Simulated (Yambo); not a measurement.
Yambo run on Rb$_{2}$O (space group R-3m, No. 166). The wavefunctions are PBEsol (pw.x of Quantum ESPRESSO, ONCV potentials, without SOC) ones on a 4×4×4 mesh (12 occupied bands); a = b = c = 4.7472 Å, α = β = γ = 59.41°.

Yambo input:

```
rim_cut
HF_and_locXC
RandQpts= 1000000
RandGvec= 1 Ry
EXXRLvcs= 84 Ry
VXCRLvcs= 336 Ry
% QPkrange
 1 | 1 | 12 | 13 |
 3 | 3 | 12 | 13 |
 7 | 7 | 12 | 13 |
 13 | 13 | 12 | 13 |
%
```

k points by index: 1 = Γ, 3 = L, 7 = F, 13 = Z.

Resulting energies as the program prints them:

```
#    K-point    Band    Eo [eV]    Ehf [eV]    Vxc [eV]    Vnlxc [eV]
#
    1    12    -0.716337    -5.756409    -15.89131    -20.93138
    1    13    1.494202    5.115798    -7.382961    -3.761365
    3    12    -0.284537    -5.478599    -17.08305    -22.27712
    3    13    3.485275    7.343453    -8.277916    -4.419738
    7    12    0.000000    -5.191460    -17.71127    -22.90273
    7    13    2.672095    6.588765    -7.256239    -3.339569
    13    12    -0.300988    -5.497780    -17.05291    -22.24971
    13    13    3.508552    7.347377    -8.387159    -4.548334
```
Exchange alone, without screening.

Geometry relaxed with PBEsol.

The structure is a Materials Project entry; no match was found in the copy of COD used, and its stability was not checked.
